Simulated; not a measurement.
TaAgO₃ in space group R-3c (No. 167; Ta on 6b, O on 18e, Ag on 6a) under volume change, LDA in a plane-wave PAW code, shape and atoms relaxed at each volume.

```
V (Å³/atom)  E − E(relaxed) (meV/atom)  P (GPa)  gap on the k-mesh (eV)
-----------  -------------------------  -------  ----------------------
10.558                            76.0    24.06                    1.94
10.906                            32.3    15.69                    1.61
11.254                             7.6     7.17                    1.62
11.603                             0.0     0.00                    1.65
11.951                             6.8    -6.06                    1.69
12.299                            25.0   -10.50                    1.96
12.647                            51.4   -13.67                    2.05
```

Question: What does a third-order Birch–Murnaghan fit give for V₀, B₀ and B′?

Answer: V₀ = 11.61 Å³/atom, B₀ = 204 GPa, B′ = 4.9.

The workflow started from an entry of the Crystallography Open Database (COD); the relaxed space group is not among those it files for this formula. COD files the formula under space group No. 161, so this cell is another polymorph or a model. Whether it is the stable phase at ambient conditions was not checked. Symmetry was held in the LDA relaxation; phonons on a q-mesh show no instability. No spin polarisation was allowed. Spin–orbit coupling is left out wherever it is not named.

Potentials: the later of the program's two PAW sets.
